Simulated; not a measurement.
### Question
VO$_{2}$ (rutile, P4_2/mnm) is relaxed with the unnamed program at the r²SCAN level (PAW). What lattice parameters of the conventional cell result?

### Answer
a = 4.541 Å, c = 2.832 Å.

These are the values of the symmetrised cell.

### Question
Give the free coordinates with the occupied sites.

### Answer
In one choice of origin and axes:

```tsv
atom	site	symmetry	x	y	z
V	2a	m.mm	0.0000	0.0000	0.0000
O	4f	m.2m	0.3003	0.3003	0.0000
```

### Question
Is it a metal or does it have a gap at this level?

### Answer
No gap at this level.

This is a known high-temperature phase of the composition, computed here at zero pressure and temperature. The cell was relaxed with r²SCAN under the symmetry of its start; its stability against distortions is not shown here. Magnetic state: ferromagnetic, chosen from 5 collinear starts compared on coarse meshes (ties went to the first, and starts can fall back to one state), not a proven ground state. Other orbital occupations within this spin state were not tried. No Hubbard U is applied. The compound may be a true metal, but semilocal functionals without U, or a wrong spin order, can also close a gap.

Potentials: the earlier of the program's two PAW sets.
